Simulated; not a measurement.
# Magnetic orders of VSb

Level of theory: DFT r2SCAN, scalar-relativistic, plane waves, PAW.

```yaml
crystal:
  lattice:
    - [4.14006, 0.00000, 0.00000]
    - [-2.07003, 3.58540, 0.00000]
    - [0.00000, 0.00000, 5.59092]
  atoms:
    - { symbol: V, position: [0.00000, 0.00000, 0.00000] }
    - { symbol: V, position: [0.00000, 0.00000, 0.50000] }
    - { symbol: Sb, position: [0.66667, 0.33333, 0.25000] }
    - { symbol: Sb, position: [0.33333, 0.66667, 0.75000] }
```

```
plane-wave cutoff                               : 500 eV
Γ-centred k-mesh                                : 12×12×8
occupation rule                                 : Gaussian smearing, 0.1 eV
list of starting moments (μB, in atom order)    : 2 2 0 0
check for lower electronic states after the SCF : off
```

All runs keep this geometry, which isn't relaxed for the lowest state (largest force there 0.000 eV/Å, pressure 2.0 GPa) and needn't be a stable compound; relaxing each order would shift the differences by some 5 meV/atom, going by the pressures and a bulk modulus of about 150 GPa. Signs run over the atoms with starting moments. r2SCAN tends to overstate moments in metals, so a weak moment here may be absent in the real material. Site moments are spin moments in atom-centred spheres that scale with the neighbour distance. The states are those that the runs reached from these starts; a lower one can exist.

Problem. Starts tried: no spin; ferromagnetic; antiferromagnetic in the cell, signs +-. Which state comes out lowest, and what are the moments?

Solution. The lowest state is antiferromagnetic, reached from the start “antiferromagnetic in the cell, signs +-”, with site moments (μB) V +2.01, V -2.01.

```
                                  start ends energy above lowest (meV/atom) site moments (μB) gap on mesh (eV) P (GPa)
                                no spin non-magnetic                             243               none over 0.05             metal     -4.0
                          ferromagnetic ferromagnetic                            10.1  V +1.90 (×2), Sb -0.14 (×2) metal      2.2
antiferromagnetic in the cell, signs +-  antiferromagnetic                            0.00             V +2.01, V -2.01             metal      2.0
```

Cost: 3 runs of about 5.9 core-minutes in all, on Arm Neoverse V2 (shared hosts).